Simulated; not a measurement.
Polymorphs of SiRu, each relaxed with r²SCAN in a plane-wave PAW code:

A: P2_13
a = 4.706 Å, b = 4.706 Å, c = 4.706 Å, α = 90.00°, β = 90.00°, γ = 90.00°

| atom | site | symmetry | x | y | z |
|---|---|---|---|---|---|
| Si | 4a | .3. | 0.8376 | 0.8376 | 0.8376 |
| Ru | 4a | .3. | 0.1295 | 0.1295 | 0.1295 |

B: CsCl type (Pm-3m)
a = 2.9140 Å, b = 2.9140 Å, c = 2.9140 Å, α = 90.00°, β = 90.00°, γ = 90.00°

```csv
atom,site,symmetry,x,y,z
Si,1b,m-3m,0.5000,0.5000,0.5000
Ru,1a,m-3m,0.0000,0.0000,0.0000
```

Q: Order them by energy per atom at 0 K (lowest first) at the level r²SCAN.

A: A (+0 meV/atom), B (+10 meV/atom)

Q: Give each one's gap.

A: A 0.29 eV; B no gap.

Standing as an ambient phase not checked: B. All cells were relaxed under the symmetry of their starts (and spin orders); stability against distortions was not tested throughout. Rows with no word on spin ran without spin polarisation. Scalar-relativistic: spin–orbit coupling is off unless named, which matters more the heavier the elements.

Energies hold the estimated change up to a 700 eV cutoff; steps of a few meV lie near the error of the meshes.

Potentials: the earlier of the program's two PAW sets.
